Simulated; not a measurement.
Values for one crystal, relaxed and computed with PBEsol (plane waves, PAW); other levels are named.

```yaml
volume_per_atom: 25.69 Å³
electronic_character: metallic (no gap)
Pressure derivative B′: 4.8
Formation energy from the elements (no fitted shifts): 0.050 eV/atom
zone_centre_stability: no imaginary mode at Γ
highest_zone_centre_frequency: 7.56 THz
Density of states at the Fermi level: 0.04 states/eV per atom (mean over ±0.08 eV)
```

Q: Pick the material that matches.
A. SiSn, CsCl type
B. SnGe3, P-4m2 (Ge on 2g, Ge on 1a, Sn on 1c)
C. GeSe2, P2_1/c (Ge on 4e, Se on 4e, Se on 4e)
D. GePt, CsCl type

A: B, SnGe3, P-4m2 (Ge on 2g, Ge on 1a, Sn on 1c)

The start of the workflow was typed in or built on a structure type; neither database checked (COD, Materials Project) lists it. Whether it is the stable phase at ambient conditions was not checked. The cell was relaxed with PBEsol under the symmetry of its start. As this level gives no gap, phonon frequencies hold no LO–TO term and depend on the k-mesh and smearing (Fermi–Dirac, 0.1 eV here). The references are the lowest solids computed at this level, not always the standard phases. Spin–orbit coupling is left out wherever it is not named.

Potentials: the earlier of the program's two PAW sets. The files were generated under PBE; for other functionals the program regenerates the frozen cores, and for LDA and PBEsol the local potential too.
